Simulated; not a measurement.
Problem. NiSb (NiAs type, P6_3/mmc) is relaxed with PBE in a plane-wave PAW code. What lattice parameters of the conventional cell result?

Solution. a = 3.974 Å, c = 5.159 Å.

Problem. Is it a metal or does it have a gap at this level?

Solution. No gap at this level.

Symmetry was held in the PBE relaxation; of distortions, only those at the zone centre were tested. The workflow began spin-polarised and lost its moments. Spin–orbit coupling is left out wherever it is not named.

Potentials: the later of the program's two PAW sets.
